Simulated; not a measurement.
According to the unnamed program at the PBE level (PAW), Ga2Pt in the fluorite or antifluorite type structure (Fm-3m) relaxes to a = 6.008 Å. Pt has 8 nearest neighbours from 2.60 Å (cubic). Its formation energy from the elements is -0.57 eV/atom, with no fitted shifts.

Electronic character: metallic (no gap).

The first step of the workflow began from a Materials Project structure, measured or hypothetical; the Crystallography Open Database files this formula in space group No. 225, but the cells were not matched. Whether it is the stable phase at ambient conditions was not checked. Symmetry was held in the PBE relaxation; whether a distortion lowers the energy is not shown. No spin polarisation was allowed. The references are the lowest solids computed at this level, not always the standard phases. Spin–orbit coupling is left out wherever it is not named.

Potentials: the later of the program's two PAW sets.
